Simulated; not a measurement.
## Zone-centre phonons of VPt at 10 GPa: input and output

Method: DFT PBEsol, scalar-relativistic, plane waves, PAW.

Launched with:
```bash
dft run input.yaml --threads 1 --pin off --max-ram 3072MiB --backend cpu --events-out ev --progress --plain --runs-dir out
```

Input (bare energies are in eV):
```yaml
crystal:
  lattice:
    - [2.6439756995, 0.0, 0.0]
    - [0.0, 2.6439756995, 0.0]
    - [0.0, 0.0, 3.8143635918]
  atoms:
    - { symbol: V, position: [0.5, 0.5, 0.5] }
    - { symbol: Pt, position: [0.0, 0.0, 0.0] }
basis:
  ecutwfc: 420
kpoints:
  mp_grid: { grid: [16, 16, 12] }
hamiltonian:
  xc: pbesol
scf:
  occupations: { method: fermi_dirac, width: 0.15 }
output:
  eigenvalues: true
phonons:
  method: dfpt
  eigenvectors: true
```

The end of the output:
```
--- Phonons (Γ-DFPT): 4 representative perturbations + reference, on 567 of 3072 k-points (Σ response iterations 12) ---
  k mesh reduced under 8 symmetry operations, with k and −k counted as one. Each operation leaves every solved displacement unchanged or reverses it
  ASR residual: 3.287e-3 → 0.000e0 eV/Å²; symmetrization residual: 6.503e-6 eV/Å²
  ASR residual per site (eV/Å²): 3.29e-3 8.08e-4
  Γ frequencies (cm⁻¹): 0.00 0.00 0.00 189.59 189.59 253.01
  non-analytic LO–TO correction: not included (Born effective charges unavailable; polar crystals: no LO–TO splitting at Γ)
```

It took 98 s on 1 thread of Arm Neoverse V2, with other jobs on the host, peak memory 1.2 GiB.

In a metal, frequencies and elastic constants depend on the k mesh and the smearing, soft modes and shear constants most. Spin–orbit coupling is left out, which can shift energies with elements as heavy as these. Other phases may be more stable at this pressure.